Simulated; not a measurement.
HfSi:
```xyz
8
Lattice="6.8959 0.0000 0.0000 0.0000 3.7947 0.0000 0.0000 0.0000 5.2488" Properties=species:S:1:pos:R:3 pbc="T T T"
Hf     4.6586     0.9487     1.9613
Hf     2.2372     2.8460     3.2875
Hf     5.6852     2.8460     4.5857
Hf     1.2107     0.9487     0.6631
Si     3.7463     0.9487     4.5135
Si     3.1496     2.8460     0.7353
Si     6.5975     2.8460     1.8891
Si     0.2984     0.9487     3.3597
```

Relaxed with PBE in a plane-wave PAW code. Indices refer to the conventional cell of Pnma, a = 6.896 Å, b = 3.795 Å, c = 5.249 Å, α = β = γ = 90.00°.

Problem. Simulate the powder diffraction pattern (Cu Kα, λ = 1.54184 Å; lines above 1 %) up to 2θ = 90°.

Solution. Simulated powder pattern, Cu Kα, λ = 1.54184 Å (kinematic, ideal powder, no thermal factors, no anomalous dispersion; the 30 strongest lines at most, above 1 %, up to 2θ = 90°):

```tsv
2θ (°)	d (Å)	I/Imax (%)	hkl
21.27	4.177	16	(101)
25.84	3.448	24	(200)
29.04	3.075	61	(011)
31.03	2.882	39	(201)
31.86	2.809	100	(111)
35.17	2.552	85	(210)
36.64	2.453	85	(102)
39.26	2.295	45	(211)
42.95	2.106	36	(301)
43.96	2.060	42	(112)
47.95	1.897	31	(020)
56.16	1.638	18	(401)
58.05	1.589	10	(013)
58.22	1.585	14	(221)
58.67	1.573	40	(312)
58.83	1.570	17	(410)
59.22	1.560	6.7	(203)
59.72	1.548	18	(113)
61.82	1.501	38	(122)
64.59	1.443	8.6	(213)
66.31	1.410	21	(321)
67.25	1.392	11	(303)
71.96	1.312	9.2	(004)
75.56	1.258	8.4	(511)
76.89	1.240	15	(421)
79.11	1.211	8.0	(131)
80.96	1.188	8.1	(230)
82.69	1.167	15	(214)
83.11	1.162	11	(512)
86.76	1.122	12	(323)
```

The first step of the workflow began from a Materials Project structure, measured or hypothetical; the Crystallography Open Database files this formula in space group No. 62, but the cells were not matched. Whether it is the stable phase at ambient conditions was not checked. The PBE relaxation kept the symmetry of its start; whether a distortion lowers the energy is not shown. No spin polarisation was allowed. Spin–orbit coupling is left out wherever it is not named.

Potentials: the earlier of the program's two PAW sets.
